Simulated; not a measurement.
Data:

Starting cell, PbS (rock salt):

```xyz
4
Lattice="0.0000 5.8457 5.8457 2.9228 0.0000 2.9228 2.9228 2.9228 0.0000" Properties=species:S:1:pos:R:3 pbc="T T T"
Pb     0.0000     0.0000     0.0000
Pb     2.9228     5.8457     2.9228
S      2.9228     2.9228     2.9228
S      2.9228     5.8457     5.8457
```

The atoms are displaced by Q × the pattern below (from a DFPT mode at L = (0.5, 0.0, 0.0), largest move 1; Q in Å), at fixed cell. (q is in reciprocal vectors of the primitive cell; the cell shown is doubled to hold the pattern.)

```json
[
 {"atom": "S3", "x": "-0.577", "y": "0.577", "z": "0.577"},
 {"atom": "S4", "x": "0.577", "y": "-0.577", "z": "-0.577"}
]
```

Atoms not listed stay in place.

Level of theory: LDA (plane waves to 420 eV, PAW, scalar-relativistic). k mesh 7×14×14 (Γ-centred), Fermi-Dirac smearing 0.05 eV. E stands for the smeared free energy. PbS was relaxed with its symmetry unable to fall. Spin-orbit coupling is left out, though Pb is heavy. The relaxation of PbS began in Pnma and ended in this group. ΔE is measured from the undisplaced structure.

The scan covers Q from -0.180 to 0.180 Å in 13 points.

Question: Which space group does the distorted structure have?

Answer: R-3m (No. 166), lowered from Fm-3m.

Question: What is the energy change at Q = 0.180 Å?

Answer: 214.8 meV/cell.

Question: What harmonic wavenumber does the curvature at Q = 0 give?

Answer: 238 cm⁻¹.

(For displaced atoms, the force is minus the slope of the energy, and its curvature is a force constant, which sets phonon frequencies.)
